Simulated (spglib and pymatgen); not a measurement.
MgTe in F-43m

Space group F-43m (No. 216); a = b = c = 6.4640 Å, α = β = γ = 90.00°

| atom | site | symmetry | x | y | z |
|---|---|---|---|---|---|
| Mg | 4a | -43m | 0.0000 | 0.0000 | 0.0000 |
| Te | 4d | -43m | 0.7500 | 0.7500 | 0.7500 |

### Question
Do the factor-group analysis of the Γ-point phonons.

### Answer
Point group -43m, 2 atoms in the primitive cell, 6 modes. Γ = 2T2. Acoustic: T2. IR active: T2. Raman active: T2. Silent: none. (Labels as in phonopy's character tables, standard setting.)

Structure: Materials Project mp-13033, relaxed with DFT. By spglib and pymatgen, symprec 0.01 Å.
